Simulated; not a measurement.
The cell whose phonons are given is a generated cell of WC: the first start was made by placing the elements on the sites of a structure type, and the end was not matched to a known phase here, so it may be hypothetical. Known forms of WC include space group No. 187.

Phonons of a relaxed structure of WC by density-functional perturbation theory (low response-accuracy setting, no LO–TO term) at Γ and zone-boundary points with q components 0 or ½ of the primitive reciprocal vectors. Method: PBE (plane waves to 420 eV, PAW, scalar-relativistic). Γ-centred k-mesh 14×14×8, Fermi–Dirac smearing 0.05 eV. The values are rounded to 5 cm⁻¹; in metals and narrow-gap cells they move by 10 % and more with mesh and smearing.

```yaml
crystal:
  lattice:
    - [2.91766, 0.00000, 0.00000]
    - [-1.45883, 2.52677, 0.00000]
    - [0.00000, 0.00000, 5.75168]
  atoms:
    - { symbol: W, position: [0.00000, 0.00000, 0.00000] }
    - { symbol: W, position: [0.00000, 0.00000, 0.50000] }
    - { symbol: C, position: [0.66667, 0.33333, 0.25000] }
    - { symbol: C, position: [0.33333, 0.66667, 0.75000] }
```

Space group P6₃/mmc (No. 194), NiAs type.

### Question
Is this structure dynamically stable at those wavevectors?

### Answer
No instability shows at these points (nothing beyond 15i cm⁻¹, the threshold used here). Other wavevectors were not sampled, so this does not prove stability.

### Question
Give the phonon wavenumbers.

### Answer
```json
[
 {"q": "Γ", "wavenumbers (cm⁻¹; i marks imaginary)": "0 (×3), 160 (×2), 260, 415 (×2), 505, 545 (×2), 695"},
 {"q": "M (½, 0, 0)", "wavenumbers (cm⁻¹; i marks imaginary)": "140, 150, 155, 170, 205, 230, 505, 545, 590, 600, 670, 690"},
 {"q": "A (0, 0, ½)", "wavenumbers (cm⁻¹; i marks imaginary)": "120 (×4), 185 (×2), 495 (×4), 610 (×2)"},
 {"q": "L (½, 0, ½)", "wavenumbers (cm⁻¹; i marks imaginary)": "150 (×2), 180 (×2), 195 (×2), 540 (×2), 610 (×2), 650 (×2)"}
]
```

No spin polarisation in the result.
